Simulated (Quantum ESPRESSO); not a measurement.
```
PbBrF
1.0
    4.18506     0.00000     0.00000
    0.00000     4.18506     0.00000
    0.00000     0.00000     7.66234
Pb Br F
2 2 2
Direct
  0.00000   0.50000   0.80940
  0.50000   0.00000   0.19060
  0.50000   0.00000   0.65795
  0.00000   0.50000   0.34205
  0.50000   0.50000   0.00000
  0.00000   0.00000   0.00000
```
The cell was made here from a computed Materials Project entry: Br3 and its equivalents moved by 0.04 Å along (0.00, 0.00, 1.00), space group kept. The parent is PbBrF in P4/nmm; whether this form has been observed was not checked. Stability against distortions was not tested.

A lattice sum over point charges, one formal value an element (Pb +2, Br -1, F -1), with no Sternheimer factor, costs far less than a self-consistent run. Taken along the main axis of each site's self-consistent tensor, it gives:

| site | V along that axis, point charges (a.u.) |
|---|---|
| Pb (atoms 1, 2) | 0.000 |
| Br (atoms 3, 4) | -0.010 |
| F (atoms 5, 6) | 0.005 |

Task: How do the values of the PAW reconstruction of the field gradient on a scalar-relativistic PBE ground state (a modified build of Quantum ESPRESSO, JTH datasets) compare?

Result: 
```
site  Vzz, PAW (a.u.)  PAW over point charges
----  ---------------  ----------------------
Pb              0.916                       –
Br             -0.818                      84
F              -0.027                    -5.0
```
Along that axis the sign differs on F.  Cores are frozen. Against all-electron runs on small test molecules, this scheme's |Vzz| missed by −5 % on Br, −6 to +4 % (−29 % in KF) on F. Pb had no test against all-electron runs. Spin–orbit coupling is left out, a limit on Pb.
